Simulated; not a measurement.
Data:

La₃In (Cu3Au type, space group No. 221), a = b = c = 5.078 Å, α = β = γ = 90.00°.

This is the PBE-relaxed structure.

**Question.** All from PBE (plane waves, PAW), unless another level is named. Give the formation energy from the elements (no fitted shifts).

**Answer.** -0.30 eV/atom.

**Question.** And the density of states at the Fermi level?

**Answer.** 1.9 states/eV per atom (mean over ±0.08 eV).

Space group Pm-3m (Cu3Au type). The workflow started from a Materials Project entry (that database holds measured and hypothetical structures alike); the Crystallography Open Database files this formula in space group No. 221, but the cells were not matched. Its standing as an ambient phase is unchecked. The PBE relaxation kept the symmetry of its start; whether a distortion lowers the energy is not shown. The references are the lowest solids computed at this level, not always the standard phases. Spin–orbit coupling is left out wherever it is not named.

Potentials: the earlier of the program's two PAW sets.
